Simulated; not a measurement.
C in space group Fd-3m (No. 227; C on 32e: T-carbon, with a C₄ tetrahedron on each atomic site of diamond) under volume change, DFT-PBEsol with PAW potentials, shape and atoms relaxed at each volume.

| V (Å³/atom) | E − E(relaxed) (meV/atom) | P (GPa) | gap on the k-mesh (eV) |
|---|---|---|---|
| 11.947 | 63.0 | 18.39 | 2.15 |
| 12.341 | ___ | ___ | ___ |
| 12.735 | 6.3 | 5.27 | 2.22 |
| 13.129 | 0.0 | -0.01 | 2.25 |
| 13.523 | 5.8 | -4.59 | 2.30 |
| 13.916 | 22.0 | -8.54 | 2.34 |
| 14.310 | ___ | ___ | ___ |

Question: Some entries are withheld; supply them.

Answer: 
- 14.310, E − E(relaxed) (meV/atom): 47.4
- 14.310, P (GPa): -11.96
- 14.310, gap on the k-mesh (eV): 2.39
- 12.341, E − E(relaxed) (meV/atom): 26.6
- 12.341, P (GPa): 11.36
- 12.341, gap on the k-mesh (eV): 2.18

Question: What does a third-order Birch–Murnaghan fit give for V₀, B₀ and B′?

Answer: V₀ = 13.13 Å³/atom, B₀ = 163 GPa, B′ = 3.8.

Question: How does the gap respond to pressure near equilibrium?

Answer: dE_g/d ln V ≈ 1.3 eV, so dE_g/dP = −(dE_g/d ln V)/B₀ ≈ -7.9 meV/GPa (for the gap sampled on this mesh).

The start of the workflow was typed in or built on a structure type. It is not diamond, the usual phase of carbon in this space group, but the much more open T-carbon. The PBEsol relaxation kept the symmetry of its start; its stability against distortions is not shown here.

Potentials: the earlier of the program's two PAW sets. The files were generated under PBE; for other functionals the program regenerates the frozen cores, and for LDA and PBEsol the local potential too.
